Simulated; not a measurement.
An input:

Input:
```yaml
crystal:
  lattice:
    - [5.9804551993, 0.0, 0.0]
    - [0.0, 6.7146767533, 0.0]
    - [0.0, 0.0, 3.212561297]
  atoms:
    - { symbol: Sb, position: [0.1825046063, 0.3587980554, 0.0] }
    - { symbol: Sb, position: [0.8174953937, 0.6412019446, 0.0] }
    - { symbol: Sb, position: [0.6825046063, 0.1412019446, 0.5] }
    - { symbol: Sb, position: [0.3174953937, 0.8587980554, 0.5] }
    - { symbol: Ru, position: [0.0, 0.0, 0.0] }
    - { symbol: Ru, position: [0.5, 0.5, 0.5] }
kpoints:
  mp_grid: { grid: [5, 4, 9] }
hamiltonian:
  xc: r2scan
  pseudopotentials: { kind: paw }
scf:
  occupations: { method: gaussian, width: 0.01 }
relax:
  f_tol: 0.01
  max_steps: 60
  cell: { stress_tol: 0.008 }
output: { eigenvalues: true }
```

How many symmetry operations and irreducible k-points will the run report?

8 operations, 45 of 180 k-points.

With a cutoff of 500 eV, how many plane waves at Γ?

3275.

It took roughly 110 core-seconds on shared server cores.

Space group Pnnm. The workflow started from a Materials Project entry (that database holds measured and hypothetical structures alike); the Crystallography Open Database files this formula in space group No. 58, but the cells were not matched. Whether it is the stable phase at ambient conditions was not checked. The cell was relaxed with r²SCAN under the symmetry of its start; its stability against distortions is not shown here. No spin polarisation was allowed. Spin–orbit coupling is left out wherever it is not named.

Potentials: the later of the program's two PAW sets.

The program is a plane-wave DFT code.
